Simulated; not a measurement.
Formation energy of PaTl in the CsCl-type structure

The computed numbers are results of PBE, scalar-relativistic (collinear spin) in a plane-wave PAW code at 420 eV, 10×10×10 k-mesh, Gaussian smearing of 0.05 eV; PAW files: the program's generated set soft_2.

The cell came from substitution into a structure type; no database entry of this phase was matched, which doesn't show that none exists.

Symmetry: Pm-3m, No. 221, cubic system. Conventional cell: a = 3.799 Å, b = 3.799 Å, c = 3.799 Å, α = 90.00°, β = 90.00°, γ = 90.00°. Pa (site symmetry m-3m) is surrounded by 8 Tl at 3.29 Å. Tl (site symmetry m-3m) has 8 Pa at 3.29 Å as nearest neighbours. (Neighbours are counted to 15 % beyond the shortest distance.)

The elements were computed in their standard states with the same datasets, cutoff and functional (metals past bismuth relaxed, though not below 94.5 % of their measured volumes, the rest of the way estimated from pressure and bulk modulus). The compound's run is ferromagnetic, with site spin moments Pa 1.10 μB. Total energies depend on the potentials used, so only differences within one code and one set of settings carry meaning.

Energy of the relaxed cell (2 atoms, smearing extrapolated to zero): -25091.175 eV. Elements, in eV/atom: Pa -13647.811, Tl -11444.149.

Problem. What is the formation energy?

Solution. [-25091.175 − (1 × -13647.811 + 1 × -11444.149)] / 2 = 0.39 eV/atom, or 38 kJ per mole of atoms.

The value is for 0 K, without zero-point energy. A positive value means that this structure is unstable even against the elements at this level.

The equation of state at this level isn't smooth, a sign that the magnetic state shifts with volume and isn't converged in the mesh. Spin–orbit coupling, which matters for such heavy elements, is left out. The run wasn't fully tested for a lower electronic state. Site moments are of spin, integrated over atomic spheres. The moments were started parallel, and the real magnetic order may be another.

Timing: 8 of the runs behind this (inputs of 2 atoms) needed 4.2 to 12 s of wall time each (median 5.3 s), on 2 threads (processor not recorded). The program was a development build.
